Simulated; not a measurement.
Si₂H₂O₃ in space group R-3 (No. 148; Pearson symbol hR28) under volume change, the unnamed program at the r²SCAN+D4 level (PAW), shape and atoms relaxed at each volume.

| V (Å³/atom) | E − E(relaxed) (meV/atom) | P (GPa) | gap on the k-mesh (eV) |
|---|---|---|---|
| 11.124 | 5.3 | 1.82 | 6.83 |
| 11.491 | 2.1 | 1.01 | 6.86 |
| 11.858 | 0.5 | 0.43 | 6.89 |
| 12.225 | 0.0 | 0.00 | 6.92 |
| 12.591 | 0.4 | -0.31 | 6.95 |
| 12.958 | 1.3 | -0.52 | 6.98 |
| 13.325 | 2.7 | -0.65 | 7.01 |

### Question
What does a third-order Birch–Murnaghan fit give for V₀, B₀ and B′?

### Answer
V₀ = 12.22 Å³/atom, B₀ = 12.2 GPa, B′ = 10.5.

### Question
How does the gap respond to pressure near equilibrium?

### Answer
dE_g/d ln V ≈ 1.0 eV, so dE_g/dP = −(dE_g/d ln V)/B₀ ≈ -80 meV/GPa (for the gap sampled on this mesh).

The first step of the workflow began from a Materials Project structure, measured or hypothetical; the Crystallography Open Database files this formula in space group No. 148, but the cells were not matched. Its standing as an ambient phase is unchecked. The cell was relaxed with r²SCAN+D4 under the symmetry of its start; whether a distortion lowers the energy is not shown.

Potentials: the later of the program's two PAW sets.
